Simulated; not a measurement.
The cell whose phonons are given is a generated cell of B: the first start was made by placing the elements on the sites of a structure type, and the end was not matched to a known phase here, so it may be hypothetical.

Phonons of a relaxed structure of B by density-functional perturbation theory (low response-accuracy setting, no LO–TO term) at Γ and zone-boundary points with q components 0 or ½ of the primitive reciprocal vectors. These are PBE (plane waves to 420 eV, PAW, scalar-relativistic) values and carry that method's errors. Γ-centred k-mesh 14×14×10, Fermi–Dirac smearing 0.05 eV. The values are rounded to 5 cm⁻¹; in metals and narrow-gap cells they move by 10 % and more with mesh and smearing.

```yaml
crystal:
  lattice:
    - [1.46889, -2.66194, 0.00000]
    - [1.46889, 2.66194, 0.00000]
    - [0.00000, 0.00000, 3.26373]
  atoms:
    - { symbol: B, position: [0.34404, 0.65596, 0.59015] }
    - { symbol: B, position: [0.65596, 0.34404, 0.40985] }
    - { symbol: B, position: [0.84404, 0.15596, 0.90985] }
    - { symbol: B, position: [0.15596, 0.84404, 0.09015] }
```

Space group Cmce (No. 64), AFLOW prototype A_oC8_64_f (A11, as in Ga).

Task: Are there soft modes? Where, and how strong?

Result: No instability shows at these points (nothing beyond 15i cm⁻¹, the threshold used here). Other wavevectors were not sampled, so this does not prove stability.

Task: Give the phonon wavenumbers.

Result: 
```
q                                 wavenumbers (cm⁻¹; i marks imaginary)
-----------  ----------------------------------------------------------
Γ                   0 (×3), 330, 455, 560, 655, 665, 805 (×2), 870, 940
S (½, 0, 0)  425 (×2), 520 (×2), 615 (×2), 745 (×2), 805 (×2), 840 (×2)
Y (½, ½, 0)  155, 335, 385, 530 (×2), 595, 645, 765, 770, 775, 820, 855
Z (0, 0, ½)  350 (×2), 365 (×2), 610 (×2), 630 (×2), 715 (×2), 820 (×2)
```

No spin polarisation in the result.
